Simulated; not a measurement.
Starting cell, Sb2Te3 (Bi2Te3 type, space group R-3m):

```
CELL_PARAMETERS angstrom
      2.13805     1.23440     9.94161
     -2.13805     1.23440     9.94161
      0.00000    -2.46881     9.94161
ATOMIC_POSITIONS crystal
  Sb 0.39906 0.39906 0.39906
  Sb 0.60094 0.60094 0.60094
  Te 0.00000 0.00000 0.00000
  Te 0.21017 0.21017 0.21017
  Te 0.78983 0.78983 0.78983
```

Scan: atom 5 (Te, nearest neighbour Sb at 3.005 Å; its periodic images, 4.28 Å or more away, move with it) is displaced towards the nearest neighbour, direction (-0.711, 0.411, -0.570) in Cartesian axes, by s. The other atoms stay.

Level of theory: PBE-D3(BJ) (plane waves to 420 eV, PAW, scalar-relativistic). k mesh 7×7×7 (Γ-centred), Fermi-Dirac smearing 0.05 eV. The energy includes the smearing's −TS. As the smearing reaches across the gap at some points, energies and forces of such displacements shift with the k mesh and the smearing. F∥ is the force on the atom along that direction. F⊥ is the part of the force across the line. Sb2Te3 was relaxed with its symmetry unable to fall. Spin-orbit coupling is left out, though Sb and Te are heavy. ΔE is measured from the undisplaced structure.

```
s (Å)   F∥ (eV/Å)  ΔE (eV/cell)  |F⊥| (eV/Å)
------  ---------  ------------  -----------
-0.600      1.352    (withheld)   (withheld)
-0.480      1.147         0.328        0.491
-0.360      0.968         0.201        0.385
-0.240      0.741         0.098        0.266
-0.120      0.425         0.027        0.135
0.000       0.001         0.000        0.001
0.120      -0.564    (withheld)        0.132
0.240      -1.316         0.143        0.265
0.360      -2.345    (withheld)        0.398
0.480      -3.827         0.724        0.530
0.600      -6.045         1.307        0.657
```

### Question
What belongs in the gaps?

### Answer

- -0.600, ΔE (eV/cell): 0.477
- -0.600, |F⊥| (eV/Å): 0.584
- 0.120, ΔE (eV/cell): 0.032
- 0.360, ΔE (eV/cell): 0.359

(For displaced atoms, the force is minus the slope of the energy, and its curvature is a force constant, which sets phonon frequencies.)
